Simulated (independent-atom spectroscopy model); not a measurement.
Ion backscattering of La₃NdCu₂O₈

Material: La₃NdCu₂O₈, density 6.847 g/cm³ (from a DFT-relaxed cell). Calculated for a thin film: kinematic factor at the mean atomic weight, Rutherford cross section in the laboratory frame with L'Ecuyer screening, area = atoms × cross section. Energy loss, isotope splitting and nuclear resonances are left out, resolution is ideal, and atoms about as light as the ion give no peak.

Input settings:

```yaml
task: "rbs"
elements: ["La", "Nd", "Cu", "O"]
counts: [3, 1, 2, 8]
density: 6.847   # g/cm^3
ion: "H"
ion_energy: 0.1   # MeV
scattering_angle: 150   # deg
```

Conditions: 0.1 MeV ¹H ions, scattering angle 150°.

```
energy (keV)  assignment  relative intensity  kinematic factor  cross section (b/sr)
        79.0           O                 5.8            0.7903                  9.38
        94.3          Cu                18.5            0.9426                   120
        97.3          La               100.0            0.9733                   431
        97.4          Nd                36.6            0.9743                   474
```

Problem. How do the shares of the listed intensity compare with the atomic fractions?

Solution. La: 62.1 % of the intensity, 21.4 % of the atoms; Nd: 22.8 % of the intensity, 7.1 % of the atoms; Cu: 11.5 % of the intensity, 14.3 % of the atoms; O: 3.6 % of the intensity, 57.1 % of the atoms. The Rutherford cross section grows roughly as Z².
